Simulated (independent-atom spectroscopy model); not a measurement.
Model calculation of the refractive index n = 1 − δ + i β from Henke atomic scattering factors, independent atoms; the tables cover 30 eV to 30 keV.

The intended calculation: Pr₃Sb₅Pd₆, density 8.971 g/cm³, photon energy 4510.8 eV.

Q: The run returned δ = 6.947e-06 and β = 1.543e-06. What was wrong with the input?

A: The density was typed ten times too small, and δ and β scale with it. The sound input gives δ = 6.947e-05 and β = 1.543e-05. The typed input was:

```yaml
formula: Pr3Sb5Pd6
density: 0.8971   # g/cm3
photon_energy: 4510.8   # eV
```
